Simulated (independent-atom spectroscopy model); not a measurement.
**X-ray reflectivity of B₄C / Si**

Calculated: specular X-ray reflectivity by Parratt recursion with Névot-Croce roughness and Henke factors; no beam divergence or background; θ is the grazing angle of incidence, not 2θ. Photon energy 17479.3 eV; layers from the top.

```
layer  density (g/cm³)  thickness (nm)  roughness of its top (nm)
  B₄C             2.39            1.59                        0.3
   Si             2.33       substrate                       0.53
```

```
θ (°)  log₁₀ R
  0.1    -0.02
 0.15    -1.63
  0.2    -2.27
 0.25    -2.72
  0.3    -3.08
 0.35    -3.38
  0.4    -3.64
 0.45    -3.88
  0.5    -4.09
 0.55    -4.28
  0.6    -4.46
 0.65    -4.62
  0.7    -4.78
 0.75    -4.92
  0.8    -5.06
 0.85    -5.19
  0.9    -5.32
 0.95    -5.44
    1    -5.57
 1.05    -5.69
  1.1    -5.81
 1.15    -5.93
  1.2    -6.04
 1.25    -6.16
  1.3    -6.28
 1.35    -6.39
  1.4    -6.51
 1.45    -6.62
  1.5    -6.74
 1.55    -6.85
  1.6    -6.97
 1.65    -7.08
  1.7    -7.20
 1.75    -7.31
  1.8    -7.43
 1.85    -7.55
  1.9    -7.66
 1.95    -7.78
    2    -7.90
 2.05    -8.01
  2.1    -8.13
 2.15    -8.25
  2.2    -8.38
 2.25    -8.50
  2.3    -8.62
 2.35    -8.74
  2.4    -8.87
 2.45    -9.00
```

The reflectivity stays below one half from 0.15° on. Away from its ends the grid shows no minima deeper than 0.02 in log₁₀ R, and log₁₀ R is -9.0 at 2.45°.
